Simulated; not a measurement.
MgTe (wurtzite, space group No. 186) under volume change, the unnamed program at the PBEsol level (PAW), shape and atoms relaxed at each volume.

```tsv
V (Å³/atom)	E − E(relaxed) (meV/atom)	P (GPa)	gap on the k-mesh (eV)
30.376	(withheld)	(withheld)	(withheld)
31.378	15.1	2.54	2.67
32.379	(withheld)	(withheld)	(withheld)
33.381	0.0	0.00	2.39
34.382	3.2	-1.00	2.26
35.384	12.3	-1.87	2.14
36.385	26.3	-2.60	2.02
```

Q: Some entries are withheld; supply them.

A: 
- 30.376, E − E(relaxed) (meV/atom): 35.9
- 30.376, P (GPa): 4.15
- 30.376, gap on the k-mesh (eV): 2.82
- 32.379, E − E(relaxed) (meV/atom): 3.6
- 32.379, P (GPa): 1.17
- 32.379, gap on the k-mesh (eV): 2.52

Q: What does a third-order Birch–Murnaghan fit give for V₀, B₀ and B′?

A: V₀ = 33.38 Å³/atom, B₀ = 36.1 GPa, B′ = 4.1.

Q: How does the gap respond to pressure near equilibrium?

A: dE_g/d ln V ≈ -4.4 eV, so dE_g/dP = −(dE_g/d ln V)/B₀ ≈ 120 meV/GPa (for the gap sampled on this mesh).

Space group P6_3mc (wurtzite). The cell was relaxed with PBEsol under the symmetry of its start. Scalar-relativistic: spin–orbit coupling is off unless named, which matters more the heavier the elements.

Potentials: the later of the program's two PAW sets.
